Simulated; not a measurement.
## Structures of K$_{3}$Al: which is lowest?

Plane-wave DFT with scalar-relativistic PAW potentials, cutoff 420 eV, Γ-centred meshes chosen by cell and gap, Gaussian smearing with energies taken to zero width. Every cell was relaxed (cell and atoms) in a run of its own, within the symmetry of its start. Functional: PBE.

Relaxed structures (starts from databases or built by putting these elements on another compound's sites):
A. P6_3/mmc, 8 atoms in the computed cell, a = 8.222 Å, c = 6.546 Å; sites (symmetry × multiplicity) Al -6m2 × 2, K mm2 × 6; start: built
B. Fm-3m, 4 atoms in the computed cell, a = 9.074 Å; sites (symmetry × multiplicity) K -43m × 8 + m-3m × 4, Al m-3m × 4; start: built
C. R-3c, 8 atoms in the computed cell, a = 8.437 Å, c = 23.830 Å; sites (symmetry × multiplicity) K .2 × 18, Al -3. × 6; start: built
D. Pm-3m, 4 atoms in the computed cell, a = 5.760 Å; sites (symmetry × multiplicity) K 4/mm.m × 3, Al m-3m × 1; start: built

**Question.** Rank them by energy. Could pressure change the order?

**Answer.**
```tsv
structure	group	E − E(lowest) (meV/atom)	V (Å³/atom)	gap on mesh (eV)
A	P6_3/mmc	0.0	47.91	0.00
B	Fm-3m	13.7	46.69	0.00
D	Pm-3m	21.1	47.78	0.00
C	R-3c	45	61.21	0.00
```

A is lowest, 14 meV/atom under B. The two lowest differ in volume by under 3 %, too little for a first-order estimate of what pressure does to that pair (other pairs aren't weighed here); with rigid cells even 3 % in favour of the higher one would need about 2 GPa. Other structures may lie lower than all of these, and vibrations aren't counted.

Timing: 4 timed runs behind this (PBE cell relaxation; inputs of 4 to 8 atoms) took 18 to 79 s of wall time each, on 1 to 2 threads of AMD EPYC 7R43 (Zen 3) or Intel Xeon Platinum 8375C (Ice Lake). Launch command of the longest: `dft run input.yaml --threads 1 --pin off --max-ram 2560MiB --backend cpu --events-out ev --progress --plain --runs-dir out`. The hosts were shared with other jobs. The program was a development build.
